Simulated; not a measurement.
A starting guess for Ge:

```xyz
8
Lattice="5.4281 0.0000 0.0000 0.0000 5.4281 0.0000 0.0000 0.0000 5.4281" Properties=species:S:1:pos:R:3 pbc="T T T"
Ge     1.3570     0.0000     2.7141
Ge     4.0711     0.0000     2.7141
Ge     0.0000     2.7141     1.3570
Ge     0.0000     2.7141     4.0711
Ge     2.7141     1.3570     0.0000
Ge     2.7141     4.0711     0.0000
Ge     0.0000     0.0000     0.0000
Ge     2.7141     2.7141     2.7141
```

What pressure does DFT-PBE+D3(BJ) with PAW potentials find here?

-1.5 GPa.

Cell and atoms are relaxed under the start's symmetry. What changes?

The volume shrinks by 4.3 % and the energy changes by -6 meV/atom; space group Pm-3n. Structure at the end of this first relaxation, on a coarse k-mesh:
```xyz
8
Lattice="5.3500 0.0000 0.0000 0.0000 5.3500 0.0000 0.0000 0.0000 5.3500" Properties=species:S:1:pos:R:3 pbc="T T T"
Ge     1.3375     0.0000     2.6750
Ge     4.0125     0.0000     2.6750
Ge     0.0000     2.6750     1.3375
Ge     0.0000     2.6750     4.0125
Ge     2.6750     1.3375     0.0000
Ge     2.6750     4.0125     0.0000
Ge     0.0000     0.0000     0.0000
Ge     2.6750     2.6750     2.6750
```

The cell is a constructed one: a structure type filled with these elements; neither database checked (COD, Materials Project) lists it. It is not the phase usual at ambient conditions (space group No. 227). The relaxed geometry lies near a switch in the D3 dispersion term, where that term may not vary smoothly with volume, so the small energy change and the exact shrinkage are uncertain. The PBE+D3(BJ) relaxation kept the symmetry of its start; whether a distortion lowers the energy is not shown.

Potentials: the earlier of the program's two PAW sets.
